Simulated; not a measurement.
Input and command of a plane-wave DFT calculation:

```yaml
crystal:
  lattice:
    - [2.8028997833, 1.6182549444, 2.3311703097]
    - [-2.8028997833, 1.6182549444, 2.3311703097]
    - [0.0, -3.2365098888, 2.3311703097]
  atoms:
    - { symbol: Al, position: [0.8784242097, 0.8784242097, 0.8784242097] }
    - { symbol: Re, position: [0.5077122202, 0.5077122202, 0.5077122202] }
    - { symbol: O, position: [0.012343236, 0.550789155, 0.550789155] }
    - { symbol: O, position: [0.550789155, 0.550789155, 0.012343236] }
    - { symbol: O, position: [0.550789155, 0.012343236, 0.550789155] }
basis:
  ecutwfc: 420
kpoints:
  mp_grid: { grid: [12, 12, 12] }
hamiltonian:
  xc: pbe
scf:
  occupations: { method: gaussian, width: 0.1 }
output:
  forces: true
  stress: true
  eigenvalues: true
relax:
  adjacent_minimum: "off"
  f_tol: 0.01
  max_steps: 80
  cell: { stress_tol: 0.05 }
```

```bash
dft run input.yaml --threads 1 --pin off --max-ram 2560MiB --backend cpu --events-out ev --progress --plain --runs-dir out
```

Processor: AMD EPYC 9R45 96-Core Processor (Zen 5), 1 thread, on a host shared with other jobs.

Task: How long does it run, and how much memory does it take?

Result: About 38 s on 1 thread of AMD EPYC 9R45 96-Core Processor (Zen 5) (shared host), peak memory 0.62 GiB. It solves 23 bands at 189 k points (the mesh reduced by symmetry) with about 1243 plane waves (on the last cell), in 26 SCF iterations over 5 ionic steps.
